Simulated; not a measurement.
CaC2Se2N2, a known structure type with other elements, at an estimated volume

```
Se N C Ca
1.0
     4.92572    3.29030    0.00000
     4.92572   -3.29030    0.00000
     0.11540    0.00000   -8.06276
Se N C Ca
4 4 4 2
Direct
  0.73780 0.85710 0.32446
  0.14290 0.26220 0.17554
  0.26220 0.14290 0.67554
  0.85710 0.73780 0.82446
  0.77140 0.34180 0.55040
  0.65820 0.22860 0.94960
  0.22860 0.65820 0.44960
  0.34180 0.77140 0.05040
  0.97640 0.25600 0.60150
  0.74400 0.02360 0.89850
  0.02360 0.74400 0.39850
  0.25600 0.97640 0.10150
  0.59235 0.40765 0.25000
  0.40765 0.59235 0.75000
```

Single point with r2SCAN, no spin polarisation. Cutoff 500 eV, PAW datasets, 5×5×3 Γ-centred k mesh, fermi-dirac filling (width 0.1 eV).

Stress: The pressure is 2.3 GPa (compression positive), so with the atoms held at these fractions the cell would first expand; the forces are large, so a full relaxation may end otherwise. The principal stresses -1.0, 3.5, 4.4 GPa differ, so its shape would change too.
Formation energy: -0.31 eV an atom against the elements' usual phases (free molecules for gases, crystals otherwise, with no correction for O₂ or N₂), so it is bound against them; other compounds may still compete. Relaxing would lower it.
Electronic structure: The gap is 3.47 eV, indirect (the least direct gap found is 3.61 eV). A semilocal functional usually gives too small a gap.
Forces: The largest is on C9 (and as large on other atoms): 4.91 eV/Å, components (-2.50, -3.87, 1.71). It makes 1° with the line to a nearest neighbour, N5 at 1.20 Å, pointing towards it.

Origin: a known structure type with other elements, at an estimated volume, so it need not be a known compound. Caveats: atoms or cell far from equilibrium.

Time and hardware: the run behind this (14 atoms in its input) took 4.9 min on one thread (processor not recorded). The program was a development build.
